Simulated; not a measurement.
**Cr2GeC, first-principles data**

Cr2GeC:
```xyz
8
Lattice="2.8993 0.0000 0.0000 -1.4496 2.5108 0.0000 0.0000 0.0000 11.8853" Properties=species:S:1:pos:R:3 pbc="T T T"
Cr     1.4496     0.8369     6.9598
Cr     0.0000     1.6739     4.9255
Cr     0.0000     1.6739     1.0171
Cr     1.4496     0.8369    10.8682
Ge     1.4496     0.8369     2.9713
Ge     0.0000     1.6739     8.9140
C      0.0000     0.0000     5.9427
C      0.0000     0.0000     0.0000
```

Space group P6_3/mmc (No. 194); conventional cell a = b = 2.899 Å, c = 11.885 Å, α = β = 90.00°, γ = 120.00°.

Method: DFT-PBEsol with PAW potentials. Geometry: relaxed at this level of theory. Other levels are named where they apply.

Cell and energy:

```yaml
volume_per_atom: 10.82 Å³
density: 7.24 g/cm³
Formation energy from the elements (no fitted shifts): -0.16 eV/atom
```

Electronic structure:

```yaml
electronic_character: metallic (no gap)
Density of states at the Fermi level: 0.88 states/eV per atom (mean over ±0.08 eV)
Gap with spin–orbit coupling: none (metallic)
```

Magnetism:

```yaml
magnetic_order: non-magnetic (starting moments vanished)
```

Mechanics:

```yaml
Bulk modulus (Birch–Murnaghan fit): 2180 kbar
Pressure derivative B′: 4.7
Elastic constants (relaxed ions, GPa): C11 = 332, C12 = 159, C13 = 155, C33 = 370, C44 = 91.9
mechanical_stability: stable (all eigenvalues of C positive)
hill_bulk_and_shear_moduli: 219 and 91.7 GPa
Young's modulus: 241 GPa
Poisson's ratio: 0.32
debye_temperature_from_the_elastic_constants: 536 K
```

Phonons:

```yaml
highest_zone_centre_frequency: 695 cm^-1
zone_centre_stability: no imaginary mode at Γ
```

The first step of the workflow began from a Materials Project structure, measured or hypothetical; the Crystallography Open Database copy checked does not list it. Whether it is the stable phase at ambient conditions was not checked. Symmetry was held in the PBEsol relaxation. The workflow began spin-polarised and lost its moments. As this level gives no gap, shear constants depend on the k-mesh and smearing (Fermi–Dirac, 0.1 eV here). As this level gives no gap, phonon frequencies hold no LO–TO term and depend on the k-mesh and smearing (Fermi–Dirac, 0.1 eV here). The references are the lowest solids computed at this level, not always the standard phases. Spin–orbit coupling is left out wherever it is not named.

Potentials: the later of the program's two PAW sets.
